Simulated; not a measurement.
A plane-wave DFT run (scalar-relativistic PAW potentials unless the input names others): input and command.

```yaml
crystal:
  lattice:
    - [4.2243651353, 0.0, 0.0]
    - [0.0, 4.2243651353, 0.0]
    - [0.0, 0.0, 3.6765291104]
  atoms:
    - { symbol: Re, position: [0.0, 0.0, 0.0], spin: 1.71 }
    - { symbol: Rh, position: [0.5, 0.5, 0.0], spin: -0.16 }
    - { symbol: O, position: [0.5, 0.5, 0.5], spin: -0.21 }
    - { symbol: O, position: [0.0, 0.5, 0.0] }
    - { symbol: O, position: [0.5, 0.0, 0.0] }
basis:
  ecutwfc: 420
  ecutrho_ratio: 2
kpoints:
  mp_grid: { grid: [10, 10, 10] }
hamiltonian:
  xc: pbe
scf:
  occupations: { method: gaussian, width: 0.1 }
  max_iter: 75
output:
  forces: true
  eigenvalues: true
  stress: true
magnetization:
  spin_polarized: true
```

```bash
dft run input.yaml --threads 1 --pin off --max-ram 2560MiB --backend cpu --events-out ev --progress --plain --runs-dir out
```

Abridged log:
```
Basis set: ecut = 420 eV, 1249 PW (Γ), exchange–correlation on 48×48×48 points (8 copies of the dense FFT grid, shifted against one another)
Bands: 32, of which v1, the nominal top of the filled ones, is band 25 counted from 1 (24 counted from 0)
Symmetry: 16 space group operations
k-points: 126 of 1000
SCF iter   1: F=—  HF=-18965.443734 eV  |F-HF|=—  |Δ(HF+E_count)|=         —  Δρ=5.47e-2 (↑5.47e-2 ↓5.47e-2) dr2=1.01e1  dr2_m=2.00e-1  M=1.969 μB ∫|m|=2.006 μB  β_m=0.30  ethr=3.10e-3  ⟨swp⟩=5.6  Hψ=30691  notcnv=0
Mixer restart at iter 1: flushing history
spin=Collinear: Kerker preconditioning applied to the charge; magnetization (m = ρ↑ − ρ↓) channel mixes plain (no charge-response kernel on spin).
SCF iter   2: F=—  HF=-18965.141137 eV  |F-HF|=—  |Δ(HF+E_count)|=   3.03e-1  Δρ=3.64e-2 (↑3.64e-2 ↓3.47e-2) dr2=4.45e0  dr2_m=9.82e-2  M=1.948 μB ∫|m|=2.001 μB  β_m=0.55  ethr=3.10e-3  ⟨swp⟩=2.3  Hψ=12991  notcnv=0  defer=241
SCF iter   3: F=—  HF=-18965.125845 eV  |F-HF|=—  |Δ(HF+E_count)|=   1.53e-2  Δρ=1.66e-2 (↑1.66e-2 ↓1.38e-2) dr2=3.26e-1  dr2_m=3.34e-2  M=2.320 μB ∫|m|=2.338 μB  β_m=0.78  ethr=3.10e-3  ⟨swp⟩=2.9  Hψ=15122  notcnv=0  defer=252
SCF iter   4: F=—  HF=-18965.697498 eV  |F-HF|=—  |Δ(HF+E_count)|=   5.72e-1  Δρ=7.27e-3 (↑5.47e-3 ↓7.27e-3) dr2=9.49e-2  dr2_m=9.89e-3  M=2.575 μB ∫|m|=2.595 μB  β_m=0.89  ethr=6.52e-4  ⟨swp⟩=2.1  Hψ=15361  notcnv=0  defer=256
SCF iter   5: F=—  HF=-18965.735440 eV  |F-HF|=—  |Δ(HF+E_count)|=   3.79e-2  Δρ=4.20e-3 (↑3.93e-3 ↓4.20e-3) dr2=1.68e-2  dr2_m=5.85e-3  M=2.725 μB ∫|m|=2.748 μB  β_m=0.94  ethr=1.90e-4  ⟨swp⟩=2.1  Hψ=12575  notcnv=0  defer=249
SCF iter   6: F=—  HF=-18965.733999 eV  |F-HF|=—  |Δ(HF+E_count)|=   1.44e-3  Δρ=2.06e-3 (↑1.96e-3 ↓2.06e-3) dr2=8.53e-3  dr2_m=1.05e-4  M=2.748 μB ∫|m|=2.774 μB  β_m=0.82  ethr=3.37e-5  ⟨swp⟩=2.0  Hψ=15273  notcnv=0  defer=247
SCF iter   7: F=—  HF=-18965.733957 eV  |F-HF|=—  |Δ(HF+E_count)|=   4.15e-5  Δρ=1.25e-3 (↑1.25e-3 ↓8.13e-4) dr2=1.22e-3  dr2_m=3.86e-4  M=2.803 μB ∫|m|=2.830 μB  β_m=0.91  ethr=1.71e-5  ⟨swp⟩=2.0  Hψ=11250  notcnv=0  defer=246
SCF iter   8: F=—  HF=-18965.734529 eV  |F-HF|=—  |Δ(HF+E_count)|=   5.72e-4  Δρ=6.27e-4 (↑5.28e-4 ↓6.27e-4) dr2=2.68e-4  dr2_m=1.35e-4  M=2.827 μB ∫|m|=2.854 μB  β_m=0.95  ethr=2.44e-6  ⟨swp⟩=2.0  Hψ=12049  notcnv=0  defer=246
SCF iter   9: F=—  HF=-18965.734611 eV  |F-HF|=—  |Δ(HF+E_count)|=   8.19e-5  Δρ=3.28e-4 (↑2.82e-4 ↓3.28e-4) dr2=7.72e-5  dr2_m=4.30e-5  M=2.849 μB ∫|m|=2.876 μB  β_m=0.98  ethr=5.37e-7  ⟨swp⟩=2.0  Hψ=12482  notcnv=0  defer=246
SCF iter  10: F=—  HF=-18965.730185 eV  |F-HF|=—  |Δ(HF+E_count)|=   4.43e-3  Δρ=9.30e-5 (↑9.30e-5 ↓9.26e-5) dr2=1.72e-5  dr2_m=3.31e-7  M=2.863 μB ∫|m|=2.891 μB  β_m=0.99  ethr=1.54e-7  ⟨swp⟩=2.0  Hψ=14440  notcnv=0  defer=252
SCF iter  11: F=—  HF=-18965.730187 eV  |F-HF|=—  |Δ(HF+E_count)|=   2.26e-6  Δρ=4.13e-5 (↑4.13e-5 ↓3.66e-5) dr2=6.70e-6  dr2_m=4.72e-8  M=2.863 μB ∫|m|=2.891 μB  β_m=0.98  ethr=3.44e-8  ⟨swp⟩=2.0  Hψ=13576  notcnv=0  defer=252
SCF iter  12: F=—  HF=-18965.730187 eV  |F-HF|=—  |Δ(HF+E_count)|=   4.72e-7  Δρ=1.75e-5 (↑1.70e-5 ↓1.75e-5) dr2=8.53e-7  dr2_m=8.68e-9  M=2.864 μB ∫|m|=2.891 μB  β_m=0.99  ethr=1.34e-8  ⟨swp⟩=2.2  Hψ=10029  notcnv=0  defer=252
SCF iter  13: F=—  HF=-18965.730187 eV  |F-HF|=—  |Δ(HF+E_count)|=   8.18e-8  Δρ=5.59e-6 (↑5.29e-6 ↓5.59e-6) dr2=8.25e-8  dr2_m=1.61e-9  M=2.864 μB ∫|m|=2.891 μB  β_m=1.00  ethr=1.71e-9  ⟨swp⟩=2.0  Hψ=11251  notcnv=0  defer=252
SCF iter  14: F=-18965.730187 eV  HF=-18965.730187 eV  |F-HF|=5.90e-8  |Δ(HF+E_count)|=   1.29e-8  Δρ=4.03e-6 (↑3.68e-6 ↓4.03e-6) dr2=6.92e-8  dr2_m=3.36e-10  M=2.864 μB ∫|m|=2.891 μB  ethr=1.65e-10  ⟨swp⟩=6.4  Hψ=28793  notcnv=0
SCF 1 converged in 14 iterations: F = -18965.730187 eV  dr2 = 6.92e-8
SCF converged after 14 iterations
Magnetization: 2.8636 μB (26.4318 up, 23.5682 down)
Absolute magnetization: 2.8952 μB (∫|ρ↑−ρ↓|, with the PAW one-centre terms)
Spin contamination: 0.0588 ħ² per cell (⟨S²⟩ above its minimum at these occupations)
Per-site moments (μB) at R_I (Å): [(1.46205531, 0.87127530), (0.14086985, 0.75828412), (0.03675766, 0.75828412), (0.08608785, 0.87127530), (0.08608785, 0.87127530)]
Free energy (F): -18965.730187 eV
Harris-Foulkes:  -18965.730187 eV  (|F-HF|=5.90e-8)
Internal energy: -18965.710684 eV  (E = F + TS)
E sigma→0 (E₀):  -18965.720435 eV
Entropy (-TS):   -0.019503 eV (-3.901 meV/atom)
Fermi energy:    11.936742 eV
--- Forces (eV/Å), atoms counted from 1 ---
  atom   1  Re     0.00000000     0.00000000     0.00000000
  atom   2  Rh     0.00000000     0.00000000     0.00000000
  atom   3  O      0.00000000     0.00000000     0.00000000
  atom   4  O      0.00000000     0.00000000     0.00000000
  atom   5  O      0.00000000     0.00000000     0.00000000
--- Stress (GPa, compression-positive) ---
        0.591238       0.000000       0.000000
        0.000000       0.591238       0.000000
        0.000000       0.000000       0.604855
  P = ⅓ Tr σ = 0.5958 GPa (5.958 kbar)
```

Q: Find the fault.

A: The fault is a density cutoff too low for products of the waves, which reach up to 4 times the waves' cutoff (basis.ecutrho_ratio: not typed → 2, the first being the value of the sound run). Setting it back cures it. The log, from which this was withheld above, says: «Warning: basis.ecutrho_ratio = 2 (ecutrho = 840 eV) is below the records' recommended 1680 eV» «settings of this run that can trade accuracy for cost: basis.ecutrho_ratio < 4. Do not mix this run's numbers with those of runs without the same settings; the input reference describes each key» The run converged all the same, with an energy at zero smearing 4.04 meV/atom below the reference's, pressure 0.60 GPa, largest force 0.000 eV/Å, no gap on the mesh, so convergence alone doesn't show that an input is right. A reference run on usual settings, whose relaxation ended at this geometry, converged, and the end of its own relaxation has pressure -0.01 GPa, largest force 0.000 eV/Å, no gap on the mesh.

Time: 69 s on 1 thread of Arm Neoverse V2, on a shared host, peak memory 0.67 GiB.